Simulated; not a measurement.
BaSi in space group Cmcm (No. 63; Ba on 4c, Si on 4c) at seven volumes, the unnamed program at the PBEsol level (PAW), shape and atoms relaxed at each. One row is withheld.

| V (Å³/atom) | P (GPa) |
|---|---|
| 27.335 | ? |
| 28.236 | 2.48 |
| 29.137 | 1.15 |
| 30.038 | 0.00 |
| 30.940 | -0.99 |
| 31.841 | -1.78 |
| 32.742 | -2.39 |

Problem. Fit the shown pressures and predict the withheld one.

Solution. Third-order Birch–Murnaghan: P = (3/2)B₀(x^(7/2) − x^(5/2))[1 + (3/4)(B′ − 4)(x − 1)] with x = (V₀/V)^(2/3). Least squares on the six rows gives V₀ = 30.024 Å³/atom, B₀ = 34.73 GPa, B′ = 5.12. At V = 27.335, x = 1.0646 and P = 4.15 GPa. The run itself gave 4.01 GPa.

The workflow started from an entry of the Crystallography Open Database (COD). Its standing as an ambient phase is unchecked. Symmetry was held in the PBEsol relaxation; its stability against distortions is not shown here. Spin–orbit coupling is left out wherever it is not named.

Potentials: the later of the program's two PAW sets.
